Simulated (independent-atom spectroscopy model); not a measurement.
Electron backscattering and penetration of LiFePO₄

Material: LiFePO₄, density 3.732 g/cm³ (from a cell in the Crystallography Open Database). Simulated by single-scattering Monte Carlo in a thick homogeneous target (6000 tracks per energy, so values carry statistical noise): Dirac partial-wave elastic cross sections of free atoms and continuous slowing down by the Joy-Luo formula, without straggling or secondary electrons. Tracks are followed down to 3 % of the beam energy or 100 eV, whichever is larger.

Beam tilt 70° from the normal.

| beam (keV) | backscatter coefficient | mean exit energy / beam energy | depth holding 99 % of tracks (nm) | median deposition depth (nm) | radius holding 90 % of exits (nm) |
| --- | --- | --- | --- | --- | --- |
| 7 | 0.49 | 0.76 | 330 | 77 | 240 |
| 20 | 0.48 | 0.77 | 2000 | 500 | 1400 |
| 50 | 0.49 | 0.78 | 9800 | 2500 | 7000 |

Run: 1.6 s of CPU time on 1 thread of Intel(R) Xeon(R) Processor @ 2.60GHz (shared host), peak memory 0.87 GiB.
